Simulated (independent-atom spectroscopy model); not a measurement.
# X-ray reflectivity of MoSe₂ / Ru / CoSi₂ / Si

Simulated: specular X-ray reflectivity by Parratt recursion with Névot-Croce roughness and Henke factors; no beam divergence or background; θ is the grazing angle of incidence, not 2θ. Photon energy 8047.8 eV; layers from the top.

```csv
layer,density (g/cm³),thickness (nm),roughness of its top (nm)
MoSe₂,6.03,30,0.96
Ru,10.84,20.9,0.24
CoSi₂,4.61,7.93,0.62
Si,2.33,substrate,0.35
```

```csv
θ (°),log₁₀ R
0.07,-0.01
0.09,-0.01
0.11,-0.02
0.13,-0.02
0.15,-0.02
0.17,-0.03
0.19,-0.03
0.21,-0.04
0.23,-0.04
0.25,-0.05
0.27,-0.06
0.29,-0.08
0.31,-0.11
0.33,-0.23
0.35,-1.50
0.37,-0.36
0.39,-0.44
0.41,-1.04
0.43,-0.58
0.45,-0.54
0.47,-1.05
0.49,-2.86
0.51,-2.58
0.53,-1.33
0.55,-1.12
0.57,-1.45
0.59,-2.82
0.61,-2.70
0.63,-3.94
0.65,-2.13
0.67,-1.64
0.69,-1.69
0.71,-2.24
0.73,-3.24
0.75,-2.87
0.77,-3.20
0.79,-2.73
0.81,-2.30
0.83,-2.30
0.85,-2.64
0.87,-3.16
0.89,-2.96
0.91,-2.74
0.93,-2.81
0.95,-3.12
0.97,-3.36
0.99,-3.31
1.01,-3.42
1.03,-3.26
1.05,-2.85
```

The reflectivity stays below one half from 0.35° on. Away from its ends the grid shows 10 minima deeper than 0.02 in log₁₀ R, and log₁₀ R is -2.8 at 1.05°. Above the critical angle this step would barely resolve the fastest fringes.
